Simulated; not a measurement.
Input file for the program:

Input:
```yaml
crystal:
  lattice:
    - [3.0916705831, 0.0, 0.0]
    - [-1.5458352915, 2.6774652651, 0.0]
    - [0.0, 0.0, 5.0744467742]
  atoms:
    - { symbol: Si, position: [0.6666666667, 0.3333333333, 0.0004665465] }
    - { symbol: Si, position: [0.3333333333, 0.6666666667, 0.5004665465] }
    - { symbol: C, position: [0.6666666667, 0.3333333333, 0.6247334535] }
    - { symbol: C, position: [0.3333333333, 0.6666666667, 0.1247334535] }
kpoints:
  mp_grid: { grid: [10, 10, 6] }
basis: { xc_grid: 2 }
hamiltonian:
  xc: pbe
  pseudopotentials: { kind: paw }
scf:
  occupations: { method: gaussian, width: 0.01 }
relax:
  f_tol: 0.01
  max_steps: 60
  cell: { stress_tol: 0.03 }
output: { eigenvalues: true }
```

Output (shortened):

```
Pseudopotential: Si, paw, valence charge 4
Pseudopotential: C, paw, valence charge 4
Functional definition: PBE
Crystal: 4 atoms, lattice volume = 42.005 Å³
Basis set: ecut = 420 eV, 809 PW (Γ), exchange–correlation on 48×48×72 points (8 copies of the dense FFT grid, shifted against one another)
Bands: 12, of which v1, the nominal top of the filled ones, is band 8 counted from 1 (7 counted from 0)
Symmetry: 12 space group operations
Space group: P63mc (ITA 186), of the structure as read, at distance tolerance 3.5e-5 Å
k-points: 56 of 600 (time reversal used)
SCF iter   1: F=—  HF=-1774.309088 eV  |F-HF|=—  |Δ(HF+E_count)|=         —  Δρ=2.65e-3  dr2=3.18e-3  ethr=1.77e-3  ⟨swp⟩=5.9  Hψ=4630  notcnv=0
preconditioner: auto → none
SCF iter   2: F=—  HF=-1774.308903 eV  |F-HF|=—  |Δ(HF+E_count)|=   1.85e-4  Δρ=9.47e-4  dr2=2.39e-4  ethr=1.99e-5  ⟨swp⟩=2.4  Hψ=1784  notcnv=0
SCF iter   3: F=—  HF=-1774.308919 eV  |F-HF|=—  |Δ(HF+E_count)|=   1.65e-5  Δρ=3.99e-4  dr2=2.72e-5  ethr=1.49e-6  ⟨swp⟩=2.0  Hψ=1035  notcnv=0
SCF iter   4: F=—  HF=-1774.308993 eV  |F-HF|=—  |Δ(HF+E_count)|=   7.37e-5  Δρ=6.61e-5  dr2=8.40e-7  ethr=1.70e-7  ⟨swp⟩=2.4  Hψ=1099  notcnv=0
iter 5 did not close the SCF: its close was put off for the readings that it lacked (scf_convergence_deferred on its scf_iter line)
SCF iter   5: F=-1774.308994 eV  HF=-1774.308994 eV  |F-HF|=1.15e-8  |Δ(HF+E_count)|=   1.47e-6  Δρ=5.08e-6  dr2=4.14e-9  ethr=5.25e-9  ⟨swp⟩=2.0  Hψ=1084  notcnv=0
SCF iter   6: F=-1774.308994 eV  HF=-1774.308994 eV  |F-HF|=1.93e-10  |Δ(HF+E_count)|=   1.27e-8  Δρ=8.42e-7  dr2=1.89e-10  ethr=2.59e-11  ⟨swp⟩=1.8  Hψ=2126  notcnv=0
SCF 1 converged in 6 iterations: F = -1774.308994 eV  dr2 = 1.89e-10
relax step   1: F+E_penalty+E_count = -1774.30899438 eV  Δ(F+E_penalty+E_count) = +0.000e0 eV  max|allowed force component| = 8.165e-3 eV/Å  Δτ_max = 0.0000 Å  P = +0.032 GPa  Ω = 42.005 Å³  (6 SCF iters, dr2 threshold 1.00e-7 eV, accepted)
Crystal: 4 atoms, lattice volume = 42.009 Å³
iter 1 solved again at ethr=3.61e-9 eV; its pass at ethr=3.10e-3 eV (dr2=5.78e-7 eV) is discarded
SCF iter   1: F=—  HF=-1774.308964 eV  |F-HF|=—  |Δ(HF+E_count)|=         —  Δρ=4.25e-5  dr2=6.33e-7  ethr=3.61e-9  ⟨swp⟩=2.2  Hψ=4536  notcnv=0
preconditioner: auto → none
SCF iter   2: F=—  HF=-1774.308992 eV  |F-HF|=—  |Δ(HF+E_count)|=   2.77e-5  Δρ=1.63e-5  dr2=6.60e-8  ethr=3.61e-9  ⟨swp⟩=2.1  Hψ=1079  notcnv=0
SCF iter   3: F=—  HF=-1774.308992 eV  |F-HF|=—  |Δ(HF+E_count)|=   2.86e-9  Δρ=5.26e-6  dr2=6.60e-9  ethr=4.12e-10  ⟨swp⟩=2.5  Hψ=1119  notcnv=0
SCF iter   4: F=-1774.308992 eV  HF=-1774.308992 eV  |F-HF|=2.14e-10  |Δ(HF+E_count)|=  4.33e-10  Δρ=1.65e-6  dr2=3.79e-10  ethr=2.04e-11  ⟨swp⟩=4.2  Hψ=2281  notcnv=0
SCF 2 converged in 4 iterations: F = -1774.308992 eV  dr2 = 3.79e-10
relax step   2: F+E_penalty+E_count = -1774.30899164 eV  Δ(F+E_penalty+E_count) = +2.741e-6 eV  max|allowed force component| = 3.382e-3 eV/Å  Δτ_max = 0.0002 Å  P = +0.014 GPa  Ω = 42.009 Å³  energy of the carried Pulay correction = -6.223e-6 eV  (4 SCF …
Crystal: 4 atoms, lattice volume = 42.013 Å³
iter 1 solved again at ethr=4.35e-9 eV; its pass at ethr=3.10e-3 eV (dr2=6.96e-7 eV) is discarded
SCF iter   1: F=—  HF=-1774.308958 eV  |F-HF|=—  |Δ(HF+E_count)|=         —  Δρ=4.48e-5  dr2=8.28e-7  ethr=4.35e-9  ⟨swp⟩=2.4  Hψ=4510  notcnv=0
preconditioner: auto → none
SCF iter   2: F=—  HF=-1774.308986 eV  |F-HF|=—  |Δ(HF+E_count)|=   2.79e-5  Δρ=1.24e-5  dr2=4.13e-8  ethr=4.35e-9  ⟨swp⟩=2.0  Hψ=1114  notcnv=0
SCF iter   3: F=-1774.308986 eV  HF=-1774.308986 eV  |F-HF|=1.58e-9  |Δ(HF+E_count)|=   1.27e-8  Δρ=4.24e-6  dr2=4.58e-9  ethr=8.35e-11  ⟨swp⟩=4.7  Hψ=2342  notcnv=0
SCF 3 converged in 3 iterations: F = -1774.308986 eV  dr2 = 4.58e-9
relax step   3: F+E_penalty+E_count = -1774.30898564 eV  Δ(F+E_penalty+E_count) = +6.002e-6 eV  max|allowed force component| = 1.936e-4 eV/Å  Δτ_max = 0.0001 Å  P = -0.007 GPa  Ω = 42.013 Å³  energy of the carried Pulay correction = -1.383e-5 eV  (3 SCF …
Crystal: 4 atoms, lattice volume = 42.013 Å³
iter 1 solved again at ethr=5.14e-8 eV; its pass at ethr=3.10e-3 eV (dr2=8.22e-6 eV) is discarded
SCF iter   1: F=—  HF=-1774.308964 eV  |F-HF|=—  |Δ(HF+E_count)|=         —  Δρ=6.27e-6  dr2=9.65e-9  ethr=5.14e-8  ⟨swp⟩=3.2  Hψ=6616  notcnv=0
preconditioner: auto → none
SCF iter   2: F=—  HF=-1774.308992 eV  |F-HF|=—  |Δ(HF+E_count)|=   2.80e-5  Δρ=2.54e-6  dr2=1.06e-9  ethr=6.03e-11  ⟨swp⟩=3.2  Hψ=1448  notcnv=0
SCF iter   3: F=—  HF=-1774.308992 eV  |F-HF|=—  |Δ(HF+E_count)|=  1.09e-10  Δρ=1.36e-6  dr2=2.53e-10  ethr=6.62e-12  ⟨swp⟩=1.1  Hψ=693  notcnv=0
SCF iter   4: F=—  HF=-1774.308992 eV  |F-HF|=—  |Δ(HF+E_count)|=  1.17e-10  Δρ=2.68e-7  dr2=3.14e-11  ethr=1.58e-12  ⟨swp⟩=2.5  Hψ=1153  notcnv=0
SCF iter   5: F=-1774.308992 eV  HF=-1774.308992 eV  |F-HF|=0.00e0  |Δ(HF+E_count)|=  8.87e-12  Δρ=5.41e-8  dr2=1.16e-12  ethr=1.00e-12  ⟨swp⟩=5.7  Hψ=2804  notcnv=0
SCF 4 converged in 5 iterations: F = -1774.308992 eV  dr2 = 1.16e-12
relax step   4: F+E_penalty+E_count = -1774.30899218 eV  Δ(F+E_penalty+E_count) = -6.546e-6 eV  max|allowed force component| = 1.750e-4 eV/Å  Δτ_max = 0.0000 Å  P = -0.007 GPa  Ω = 42.013 Å³  stress off target by 7.72e-3 GPa  SCF on the basis re-selected at …
basis re-selected at this cell: Δ(F+E_penalty+E_count) = -6.546e-6 eV, ΔP = +0.000 GPa vs the last step
the relaxation is at rest under the 12 symmetry operations that the run kept from its start: a minimum is not shown …
SCF converged after 5 iterations
Stability not checked: this state was not tested for a lower state beside it, because too few of the mixer's solves of this state at the end of the SCF gave a …
Free energy (F): -1774.308992 eV
Harris-Foulkes:  -1774.308992 eV  (|F-HF|=0.00e0)
Internal energy: -1774.308992 eV  (E = F + TS)
E sigma→0 (E₀):  -1774.308992 eV
Fermi energy:    10.664511 eV
--- Per-component energies (eV) ---
  E_band       = 55.071727
  E_kinetic    = 269.961766
  E_local      = -212.426654  (includes V_loc(G=0)·N_el)
  E_nonlocal   = 103.277284
  E_hartree    = 65.333528
  E_xc         = -210.542437
  E_vxc        = -218.138341  (∫ρ·V_xc dr)
  E_paw        = -1224.023552  (= ΣΔE_a)
  E_vpaw       = -18.269405  (= ΣTr[D̂ρ^β])
  E_aug_tail   = 0.000025  (compensation charges beyond the density's cutoff)
  E_ewald      = -565.888953
  E_smearing   =  0.000000  (= −TS)
  E_closure    = 0.000000  (closes the sum)
  Σ components = -1774.308992   (vs F -1774.308992, Δ=0.00e0)
  [band-id]    e_kinetic+e_local+e_nonlocal+2·e_hartree+e_vxc+e_vpaw+e_augmentation_tail = 55.071732   (vs E_band 55.071727, Δ=4.90e-6)
--- Forces (eV/Å), atoms counted from 1 ---
  atom   1  Si     0.00000000     0.00000000     0.00017485
  atom   2  Si     0.00000000     0.00000000     0.00017485
  atom   3  C      0.00000000     0.00000000    -0.00017516
  atom   4  C      0.00000000     0.00000000    -0.00017516
  max |Σ_I F_I| component: 6.12e-7 eV/Å
--- Stress (GPa, compression-positive) ---
       -0.006724       0.000000       0.000000
        0.000000      -0.006724       0.000000
        0.000000       0.000000      -0.007723
  P = ⅓ Tr σ = -0.0071 GPa (-0.071 kbar)
--- Band table (eV; the first three rows and the last of 56) ---
  k-point 0: bands = ["-6.0098", "-2.5006", "0.8269", "8.1266", "8.1266", "9.3261", "9.4349", "9.4349", "14.1035", "15.4640", "16.0125", "16.0125"]
  k-point 1: bands = ["-5.8757", "-3.0306", "1.5751", "8.2017", "8.2017", "8.5906", "9.3325", "9.3325", "14.2290", "16.0094", "16.0613", "16.0613"]
  k-point 2: bands = ["-5.4775", "-3.9721", "3.1568", "6.9417", "8.4150", "8.4150", "9.0653", "9.0653", "14.5999", "15.9410", "16.2688", "16.2688"]
  k-point 55: bands = ["-1.4245", "-1.4245", "1.7924", "1.7924", "4.0838", "4.0838", "7.6615", "7.6615", "14.3111", "14.3111", "15.6486", "15.6486"]
--- Relaxed structure (3 steps of the walk, 3 accepted, 1 SCFs on fresh bases) ---
  F+E_penalty+E_count = -1774.30899218 eV   max|allowed force component| = 1.750e-4 eV/Å   (the final SCF, on the basis selected at the relaxed cell)
  cell:  # Å, volume = 42.0132 Å³
    - [3.091982906463748, -2.8870333286417424e-11, 0.0]
    - [-1.5459914532068715, 2.6777357450792847, 0.0]
    - [0.0, 0.0, 5.074353384883735]
  atoms:
    - { symbol: Si, position: [0.6666666666666666, 0.3333333333333333, 0.0005180345798722598] }
    - { symbol: Si, position: [0.33333333333333337, 0.6666666666666666, 0.5005180345798722] }
    - { symbol: C, position: [0.6666666666666666, 0.3333333333333333, 0.6246819654201278] }
    - { symbol: C, position: [0.33333333333333337, 0.6666666666666666, 0.12468196542012774] }
```

Cost: about 7 core-seconds (a rough figure) on shared cores.

Space group P6_3mc (wurtzite). The PBE relaxation kept the symmetry of its start.

Potentials: the later of the program's two PAW sets.

The program is a plane-wave DFT code.
